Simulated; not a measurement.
A starting guess for Zr$_{2}$SiB$_{2}$:

```xyz
5
Lattice="3.0791 0.0000 0.0000 -1.5396 2.6666 0.0000 0.0000 0.0000 7.9354" Properties=species:S:1:pos:R:3 pbc="T T T"
Zr     0.0000     1.7777     5.5500
Zr     0.0000     1.7777     2.3854
Si     0.0000     0.0000     0.0000
B      0.0000     0.0000     3.9677
B      1.5396     0.8889     3.9677
```

Task: What pressure and largest force component does plane-wave PAW r²SCAN find here?

Result: 17.5 GPa and 3.69 eV/Å.

Task: Cell and atoms are relaxed under the start's symmetry. What changes?

Result: The volume grows by 5.3 % and the energy changes by -155 meV/atom; space group P-6m2. Structure at the end of this first relaxation, on a coarse k-mesh:
```xyz
5
Lattice="3.1843 0.0000 0.0000 -1.5921 2.7576 0.0000 0.0000 0.0000 7.8114" Properties=species:S:1:pos:R:3 pbc="T T T"
Zr     0.0000     1.8384     5.6283
Zr     0.0000     1.8384     2.1831
Si     0.0000     0.0000     0.0000
B      0.0000     0.0000     3.9057
B      1.5921     0.9192     3.9057
```

The start of the workflow was typed in or built on a structure type; neither database checked (COD, Materials Project) lists it. Its standing as an ambient phase is unchecked. Symmetry was held in the r²SCAN relaxation; its stability against distortions is not shown here. No spin polarisation was allowed.

Potentials: the earlier of the program's two PAW sets. The files were generated under PBE; for other functionals the program regenerates the frozen cores, and for LDA and PBEsol the local potential too.
